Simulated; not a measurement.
Question: ZnSe (rock salt, Fm-3m) is relaxed with plane-wave PAW r²SCAN. What lattice parameters of the conventional cell result?

Answer: a = 5.316 Å.

Question: Is it a metal or does it have a gap at this level?

Answer: No gap at this level.

This is a known high-pressure phase of the composition, computed here at zero pressure and temperature. Symmetry was held in the r²SCAN relaxation; whether a distortion lowers the energy is not shown. Scalar-relativistic: spin–orbit coupling is off unless named, which matters more the heavier the elements.

Potentials: the later of the program's two PAW sets.
